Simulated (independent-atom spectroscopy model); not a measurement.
Ta₂H: electron backscattering and penetration

Material: Ta₂H, density 15.519 g/cm³ (from a DFT-relaxed cell). Monte Carlo simulation with 6000 electron tracks, free-atom Dirac elastic cross sections and the Joy-Luo stopping power; no straggling, secondaries or channelling.

Beam tilt 60° from the normal.

```tsv
beam (keV)	backscatter coefficient	mean exit energy / beam energy	depth holding 99 % of tracks (nm)	median deposition depth (nm)	radius holding 90 % of exits (nm)
2	0.59	0.74	23	4.5	13
7	0.60	0.80	120	29	67
15	0.62	0.82	370	96	200
```

Run: 0.57 s of CPU time on 1 thread of Intel(R) Xeon(R) Processor @ 2.60GHz (shared host), peak memory 0.87 GiB.
